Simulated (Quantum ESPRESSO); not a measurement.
```yaml
crystal:
  lattice:
    - [4.47576, 0.00000, 0.00000]
    - [0.00000, 4.47576, 0.00000]
    - [0.00000, 0.00000, 4.61139]
  atoms:
    - { symbol: Rb, position: [0.00000, 0.00000, 0.00000] }
    - { symbol: Ca, position: [0.50000, 0.50000, 0.50000] }
    - { symbol: H, position: [0.50000, 0.00000, 0.50000] }
    - { symbol: H, position: [0.00000, 0.50000, 0.50000] }
    - { symbol: H, position: [0.50000, 0.50000, 0.00000] }
```
The cell was made here from a computed Materials Project entry: strained by +2 % along the cube axis and by -1 % across it, atoms relaxed (PBE without dispersion, pw.x of a modified build of Quantum ESPRESSO, symmetry kept). The parent is RbCaH3 in Pm-3m; whether this form has been observed was not checked. Stability against distortions was not tested.

A lattice sum over point charges, one formal value an element (Rb +1, Ca +2, H -1), with no Sternheimer factor, costs far less than a self-consistent run. Taken along the main axis of each site's self-consistent tensor, it gives:

```csv
site,"V along that axis, point charges (a.u.)"
Ca (atom 2),0.005
"H1 (atoms 3, 4)",0.072
H2 (atom 5),0.062
```

Task: How do the values of the PAW reconstruction of the field gradient on a scalar-relativistic PBE ground state (Quantum ESPRESSO, JTH datasets) compare?

Result: 
| site | Vzz, PAW (a.u.) | PAW over point charges |
|---|---|---|
| Ca | 0.103 | 22 |
| H1 | 0.045 | 0.6 |
| H2 | 0.036 | 0.6 |
  Cores are frozen. Against all-electron runs on small test molecules, this scheme's |Vzz| missed by −3 to +1 % on H. Ca had no test against all-electron runs.
